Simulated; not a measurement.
ZnPbO3 in space group R3c (No. 161; Zn on 6a, Pb on 6a, O on 18b) at seven volumes, the unnamed program at the r²SCAN level (PAW), shape and atoms relaxed at each. One row is withheld.

```tsv
V (Å³/atom)	P (GPa)	gap on the k-mesh (eV)
11.116	16.40	0.29
11.482	10.18	0.28
11.849	4.73	0.26
12.215	0.00	0.23
12.582	-4.06	0.19
12.948	?	?
13.315	-10.27	0.11
```

Question: Fit the shown pressures and predict the withheld one.

Answer: P = (3/2)B₀(x^(7/2) − x^(5/2))[1 + (3/4)(B′ − 4)(x − 1)] with x = (V₀/V)^(2/3). Least squares on the six rows gives V₀ = 12.217 Å³/atom, B₀ = 143 GPa, B′ = 4.13. At V = 12.948, x = 0.9620 and P = -7.37 GPa. The run itself gave -7.49 GPa.

Question: Do the same for the gap.

Answer: A parabola in y = ln(V/V₀) gives E_g = 0.23 + (-1.1)y + (-4)y² eV; at y = 0.0581 that is 0.15 eV. The run gave 0.14 eV.

The first step of the workflow began from a Materials Project structure, measured or hypothetical; the Crystallography Open Database copy checked does not list it. The structure is of the LiNbO3 type, a polar, cation-ordered relative of corundum (R-3c). Its standing as an ambient phase is unchecked. The cell was relaxed with r²SCAN under the symmetry of its start; of distortions, only those at the zone centre were tested. Spin–orbit coupling is left out wherever it is not named.

Potentials: the later of the program's two PAW sets.
